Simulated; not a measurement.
SnTe:
```xyz
2
Lattice="2.2450 1.2962 3.7739 -2.2450 1.2962 3.7739 0.0000 -2.5923 3.7739" Properties=species:S:1:pos:R:3 pbc="T T T"
Sn     0.0000     0.0000     2.7015
Te     0.0000     0.0000     8.6203
```

Plane-wave PAW r²SCAN gives a gap of 0.41 eV without spin–orbit coupling, maximum at L, minimum off the standard path, at k = (-0.008, -0.008, -0.500).

What happens when spin–orbit coupling is switched on?

The gap decreases by 0.13 eV, to 0.28 eV; maximum on the H0–L line, 97 % of the way from H0, minimum on the H0–L line, 96 % of the way from H0. The small gap may have closed and reopened with inverted band order, as semilocal functionals often give for heavy narrow-gap crystals.

Give the Z2 indices of the occupied bands with spin–orbit coupling.

0;(000).

Space group R3m. The cell is a constructed one: a structure type filled with these elements; neither database checked (COD, Materials Project) lists it. It is not the phase usual at ambient conditions (space group No. 225). The cell was relaxed with r²SCAN under the symmetry of its start; of distortions, only those at the zone centre were tested.

Potentials: the later of the program's two PAW sets.
